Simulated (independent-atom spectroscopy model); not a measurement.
**X-ray reflectivity of Cr / SrTiO₃ / GaP / CaF₂ / GaN**

Calculated: specular X-ray reflectivity by Parratt recursion with Névot-Croce roughness and Henke factors; no beam divergence or background; θ is the grazing angle of incidence, not 2θ. Photon energy 8047.8 eV; layers from the top.

| layer | density (g/cm³) | thickness (nm) | roughness of its top (nm) |
| --- | --- | --- | --- |
| Cr | 6.4 | 9.72 | 0.83 |
| SrTiO₃ | 4.59 | 13 | 0.29 |
| GaP | 3.97 | 17.7 | 0.78 |
| CaF₂ | 2.94 | 8.73 | 0.9 |
| GaN | 6.15 | substrate | 0.43 |

```
θ (°)  log₁₀ R
 0.07    -0.02
 0.09    -0.02
 0.11    -0.03
 0.13    -0.04
 0.15    -0.04
 0.17    -0.05
 0.19    -0.06
 0.21    -0.07
 0.23    -0.08
 0.25    -0.10
 0.27    -0.12
 0.29    -0.15
 0.31    -0.25
 0.33    -0.23
 0.35    -0.46
 0.37    -0.79
 0.39    -0.56
 0.41    -0.75
 0.43    -1.15
 0.45    -1.07
 0.47    -1.13
 0.49    -1.60
 0.51    -2.09
 0.53    -1.80
 0.55    -1.98
 0.57    -2.64
 0.59    -2.28
 0.61    -2.11
 0.63    -2.50
 0.65    -2.96
 0.67    -2.27
 0.69    -2.13
 0.71    -2.41
 0.73    -2.74
 0.75    -2.35
 0.77    -2.19
 0.79    -2.36
 0.81    -2.94
 0.83    -3.11
 0.85    -2.70
 0.87    -2.72
 0.89    -3.21
 0.91    -4.04
 0.93    -3.28
 0.95    -3.17
 0.97    -3.61
 0.99    -5.83
 1.01    -3.71
 1.03    -3.56
 1.05    -4.06
 1.07    -4.12
 1.09    -3.41
 1.11    -3.25
 1.13    -3.47
 1.15    -4.07
 1.17    -3.80
 1.19    -3.43
 1.21    -3.45
 1.23    -3.88
 1.25    -4.64
```

The reflectivity stays below one half from 0.35° on. Away from its ends the grid shows 11 minima deeper than 0.02 in log₁₀ R, and log₁₀ R is -4.6 at 1.25°.
